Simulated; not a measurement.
Electron channels: speed against off-current

Candidates compared on computed values. A memory or back-end transistor wants light electrons for drive current and a wide gap for a vanishing off-current.

The reference row is SnO2. Temperature 300 K, k_BT = 0.02585 eV; N_c and N_v are scaled from 300 K as T^1.5.

Data:

Levels of theory: gap: HSE06, on its own or a semilocal cell; electron mass: PBEsol, conductivity mass at 300 K from full bands, harmonic mean over directions; N_c, N_v: PBEsol, full bands at 300 K. Cells of the HSE06 gaps: its own cell for PtS, Rb2PtCl6 (Fm-3m, cF36); the LDA cell for SnS2 (P6₃mc, hP6); the r²SCAN cell for SnO2. Band-transport values of PtS, Rb2PtCl6 (Fm-3m, cF36), SnO2: cell and atoms relaxed with PBEsol. Band-transport values of SnS2 (P6₃mc, hP6): cell and atoms relaxed with PBEsol+d3bj.

Model: v = √(2k_BT/πm) = 3.346×10⁷ cm/s × √(k_BT/m), k_BT in eV and m in mₑ; log₁₀ n_i = ½ log₁₀(N_c N_v) + 1.5 log₁₀(T/300) − E_g/(2k_BT ln 10); relative velocity = v/v_ref.

| crystal | E_g (eV) | electron mass (mₑ) | N_c (cm⁻³) | N_v (cm⁻³) | injection velocity (10⁷ cm/s) | log₁₀ n_i (cm⁻³) | velocity (relative) |
|---|---|---|---|---|---|---|---|
| PtS (P4₂/mmc) | 1.82 | 0.95 | 2.9e19 | 1.3e20 | 0.552 | 4.5 | 0.45 |
| SnS2 (P6₃mc, hP6) | 1.88 | 0.33 | 1.7e19 | 1.5e20 | 0.936 | 3.9 | 0.76 |
| Rb2PtCl6 (Fm-3m, cF36) | 3.44 | 0.76 | 4.8e19 | 1.1e21 | 0.617 | −8.5 | 0.50 |
| SnO2 (rutile), reference | 2.84 | 0.19 | 1.9e18 | 4.7e19 | 1.234 | −4.9 | 1.00 |

Runs started from generated or typed cells of the structure named: PtS (for some of its values); SnO2 (for some of its values). Whether these are the forms stable at ambient conditions was not checked: Rb2PtCl6 (Fm-3m, cF36). No claim is made that these are known or stable phases: SnS2 (P6₃mc, hP6). Spin–orbit coupling is left out unless named; in separate runs it moves the gap by Rb2PtCl6 (Fm-3m, cF36) −0.15 eV (r²SCAN); it moves the gap of SnO2 by under 0.05 eV; no shift is given for PtS, SnS2 (P6₃mc, hP6).

Worked example:

Arithmetic for PtS:

1. v = 3.346 × √(0.02585/0.95) = 0.552 × 10⁷ cm/s
2. log n_i: ½ log₁₀(2.9e19 × 1.3e20) + 1.5 log₁₀(300/300) − 1.82/(2 × 0.02585 × 2.3026) = 4.5
3. relative velocity: 0.552/1.234 = 0.45

Result:

In order of relative velocity, highest first: SnO2 (1.00 ± 0.13), SnS2 (P6₃mc, hP6) (0.76 ± 0.095), Rb2PtCl6 (Fm-3m, cF36) (0.50 ± 0.063) ≈ PtS (0.45 ± 0.056). The ± follows from allowances picked for this note (electron mass 25 %), carried to first order and added in quadrature, each row's own inputs moving alone; ≈ joins neighbours closer than their two ± added in quadrature. On this figure 0 of 3 candidates do clearly better than the reference.

Caveats:

Where spin–orbit coupling would split a band off the valence top, as in tetrahedral arsenides, selenides and heavier, N_v without it runs high. Real off-currents are set by defects, contacts and tunnelling long before the intrinsic limit. HSE06 gaps come from coarse meshes and special points. Where several phases of a formula are at hand, those over 0.1 eV/atom above the lowest were not drawn (by r²SCAN where it compared them, else by the largest value; a layered or molecular lowest phase counts only with a dispersion term); other phases could lie lower still. Crystals of Pb, Bi, Tl or Hg, those whose gap spin–orbit coupling moves by over 0.3 eV, and those of Te, I or Sb with no such test at hand were not drawn. Values belong to the structures named, which need not be the stable ones; other polymorphs differ. The rows are a sample and no shortlist: familiar crystals first, some related and some not, whatever their agreement with measurement; tables with many equal figures were not kept. Limits of the draw: gap of 0.5 to 6.5 eV, mass under 1.5 mₑ; for masses, a gap over 0.5 eV at their level and directions within a factor of 2; no unfamiliar magnets, and cubic perovskites only if shown or known to be stable. As a rule kept out of such tables: 4f compounds, open-shell compounds run without a Hubbard term, cells found unstable in the tests at hand, cells close to a higher symmetry, and runs set to a pressure or over 12 % in volume from the crystal's fullest run.
